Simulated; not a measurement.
The relaxation started from an entry of Materials Project.

A relaxed structure of K3V3O8. Space group P-3m1 (No. 164). Calculation: r2SCAN (plane waves to 500 eV, PAW, scalar-relativistic).

```xyz
14
Lattice="5.6293 0.0000 0.0000 -2.8146 4.8751 0.0000 0.0000 0.0000 7.3708" Properties=species:S:1:pos:R:3 pbc="T T T"
K      0.0000     0.0000     0.0000
K      0.0000     3.2501     2.3226
K      2.8146     1.6250     5.0482
V      0.0000     0.0000     3.6854
V      0.0000     3.2501     5.4699
V      2.8146     1.6250     1.9009
O      0.0000     3.2501     7.1159
O      2.8146     1.6250     0.2548
O      1.4035     0.8103     2.5090
O      1.4111     4.0648     4.8618
O      0.0000     1.6206     4.8618
O      2.8146     3.2545     2.5090
O      4.2258     0.8103     2.5090
O     -1.4111     4.0648     4.8618
```

Volume per atom: 14.45 Å³
Band gap: 0.65 eV, direct at L (no spin-orbit coupling)
Magnetic moment: net 0.14 μB/atom, ferromagnetic
Shortest distances: O–V 1.65 Å; K–O 2.58 Å; O–O 2.78 Å; K–V 3.15 Å
k-mesh: 6×6×4

Spin state reached: ferromagnetic (net 0.14 μB/atom), from parallel starting moments; other spin orders were not run from this start. The d or f electrons are treated with no Hubbard U.

The run could not lose the symmetry of its start.
